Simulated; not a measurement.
One stationary structure of TiB$_{2}$. Space group P6/mmm (No. 191), AFLOW prototype AB2_hP3_191_a_d (C32, as in AlB2). Level of theory: PBE (plane waves to 420 eV, PAW, scalar-relativistic).

```xyz
3
Lattice="3.0318 0.0000 0.0000 -1.5159 2.6257 0.0000 0.0000 0.0000 3.2243" Properties=species:S:1:pos:R:3 pbc="T T T"
Ti     0.0000     0.0000     1.6122
B      1.5159     0.8752     0.0000
B      0.0000     1.7504     0.0000
```

```json
{
 "volume_per_atom": "8.56 Å³",
 "band_gap": "no gap (metallic)",
 "Density of states at the Fermi level": "about 0.11 states/eV/atom (0.05 eV Fermi–Dirac broadening, 18×18×14 k-mesh)",
 "shortest_distances": "B–B 1.75 Å; B–Ti 2.38 Å; Ti–Ti 3.03 Å",
 "k-mesh": "18×18×14"
}
```

No spin polarisation in the result.

It was reached from a disturbed copy of a P3₁21 (No. 152) cell, against which it lies -1.28 eV/atom.

The first start was generated by placing the elements on the sites of a structure type. A measured structure of TiB2 has the same space group, P6/mmm (No. 191); the sites were not compared with it.
